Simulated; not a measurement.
With plane-wave PAW r²SCAN+D4, Co in the fcc (Cu type) structure (Fm-3m) relaxes to a = 3.502 Å. Co has 12 nearest neighbours from 2.48 Å (cuboctahedral).

Electronic character: metallic (no gap). The magnetic state found is ferromagnetic. The net moment is 1.83 μB per atom.

This is a known high-temperature phase of the composition, computed here at zero pressure and temperature. The r²SCAN+D4 relaxation kept the symmetry of its start; whether a distortion lowers the energy is not shown. The final state is ferromagnetic, chosen from 3 collinear starts compared on coarse meshes (ties went to the first, and starts can fall back to one state), not a proven ground state. Other orbital occupations within this spin state were not tried. For itinerant 3d metals, meta-GGAs of the SCAN family and hybrids are commonly reported to give too large moments. The pairwise dispersion correction was not fitted to metals.

Potentials: the earlier of the program's two PAW sets. The files were generated under PBE; for other functionals the program regenerates the frozen cores, and for LDA and PBEsol the local potential too.
